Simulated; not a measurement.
ZnS (NiAs type, P6_3/mmc) at seven volumes, plane-wave PAW PBEsol, shape and atoms relaxed at each. One row is withheld.

```
V (Å³/atom)  P (GPa)  gap on the k-mesh (eV)
-----------  -------  ----------------------
14.564         11.50                    0.16
15.044          7.02                    0.20
15.524          3.22                    0.24
16.004          0.01                    0.28
16.484         -2.72                    0.31
16.964         -5.03                    0.32
17.444             ?                       ?
```

**Question.** Fit the shown pressures and predict the withheld one.

**Answer.** Third-order Birch–Murnaghan: P = (3/2)B₀(x^(7/2) − x^(5/2))[1 + (3/4)(B′ − 4)(x − 1)] with x = (V₀/V)^(2/3). Least squares on the six rows gives V₀ = 16.005 Å³/atom, B₀ = 98.54 GPa, B′ = 4.49. At V = 17.444, x = 0.9442 and P = -7.00 GPa. The run itself gave -6.99 GPa.

**Question.** Do the same for the gap.

**Answer.** A parabola in y = ln(V/V₀) gives E_g = 0.28 + (1.0)y + (-3)y² eV; at y = 0.0861 that is 0.34 eV. The run gave 0.34 eV.

The start of the workflow was typed in or built on a structure type; neither database checked (COD, Materials Project) lists it. It is not the phase usual at ambient conditions (space group No. 186, 216). Symmetry was held in the PBEsol relaxation; phonons show weakly imaginary modes.

Potentials: the earlier of the program's two PAW sets. The files were generated under PBE; for other functionals the program regenerates the frozen cores, and for LDA and PBEsol the local potential too.
